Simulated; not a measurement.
HfSiO4:
```cif
data_Hf4O16Si4
_chemical_formula_sum 'Hf4 Si4 O16'
_space_group_name_H-M_alt 'I41/amd :1'
_space_group_IT_number 141
_space_group_name_Hall 'I 4bw 2bw -1bw'
_cell_length_a 6.59062
_cell_length_b 6.59062
_cell_length_c 5.96002
_cell_angle_alpha 90.000
_cell_angle_beta 90.000
_cell_angle_gamma 90.000
loop_
_atom_site_label
_atom_site_type_symbol
_atom_site_symmetry_multiplicity
_atom_site_Wyckoff_symbol
_atom_site_fract_x
_atom_site_fract_y
_atom_site_fract_z
_atom_site_occupancy
Hf1 Hf 4 a 0.00000 0.00000 0.00000 1
Si1 Si 4 b 0.00000 0.00000 0.50000 1
O1 O 16 h 0.31600 0.00000 0.06939 1
```
(The calculation used a cell of 12 atoms; values per cell refer to that cell.)

Relaxed at zero pressure with DFT-HSE06 with PAW potentials.

Task: The volume is lowered by 3 % and shape and atoms relax at that volume. What pressure results, and how do the axes share the change?

Result: 7.6 GPa; a -1.2 %, b -1.2 %, c -0.7 %; the energy rises by 7 meV/atom.

Task: The gap sampled on the k-mesh is 7.25 eV before. And after?

Result: 7.43 eV.

Task: Give the new structure.

Result: 
Space group I4₁/amd, origin choice 1 (No. 141); a = b = 6.514 Å, c = 5.917 Å, α = β = γ = 90.00°

```tsv
atom	site	symmetry	x	y	z
Hf	4a	-4m2	0.0000	0.0000	0.0000
Si	4b	-4m2	0.0000	0.0000	0.5000
O	16h	.m.	0.3149	0.0000	0.0697
```

The phase is kept; no other phase was compared at this pressure.

Space group I4_1/amd. Symmetry was held in the HSE06 relaxation. The run is not spin-polarised. Scalar-relativistic: spin–orbit coupling is off unless named, which matters more the heavier the elements.

Potentials: the later of the program's two PAW sets.
